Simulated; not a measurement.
# NbIr, first-principles data

NbIr (rock salt, Fm-3m), a = 5.2135 Å, b = 5.2135 Å, c = 5.2135 Å, α = 90.00°, β = 90.00°, γ = 90.00°; the cell used has 2 atoms.

Space group Fm-3m (No. 225), rock salt; conventional cell a = b = c = 5.214 Å, α = β = γ = 90.00°.

Method: the unnamed program at the PBEsol level (PAW). Structure relaxed to zero pressure with the same functional. Other levels are named where they apply.

**Cell and energy**

| Quantity | Result |
|---|---|
| Volume per atom | 17.71 Å³ |
| Density | 13.36 g/cm³ |
| Formation energy from the elements (no fitted shifts) | 0.14 eV/atom |

**Electronic structure**

| Property | Value |
|---|---|
| Electronic character | metallic (no gap) |
| Density of states at the Fermi level | 0.69 states/eV per atom (mean over ±0.08 eV) |
| Gap with spin–orbit coupling | none (metallic) |

**Mechanics**

| Property | Value |
|---|---|
| Bulk modulus (Birch–Murnaghan fit) | 220 GPa |
| Pressure derivative B′ | 4.4 |
| Elastic constants (relaxed ions, GPa) | C11 = 361, C12 = 149, C44 = -8.7 |
| Mechanical stability | unstable (C has a negative eigenvalue) |

**Phonons**

| Property | Result |
|---|---|
| Highest zone-centre frequency | 128 cm⁻¹ |
| Zone-centre stability | no imaginary mode at Γ |

The start of the workflow was typed in or built on a structure type; neither database checked (COD, Materials Project) lists it. COD files the formula under space group No. 123, so this cell is another polymorph or a model. Its standing as an ambient phase is unchecked. The PBEsol relaxation kept the symmetry of its start. The run is not spin-polarised. As this level gives no gap, shear constants depend on the k-mesh and smearing (Fermi–Dirac, 0.1 eV here). As this level gives no gap, phonon frequencies hold no LO–TO term and depend on the k-mesh and smearing (Fermi–Dirac, 0.1 eV here). The references are the lowest solids computed at this level, not always the standard phases. Spin–orbit coupling is left out wherever it is not named.

Potentials: the earlier of the program's two PAW sets. The files were generated under PBE; for other functionals the program regenerates the frozen cores, and for LDA and PBEsol the local potential too.
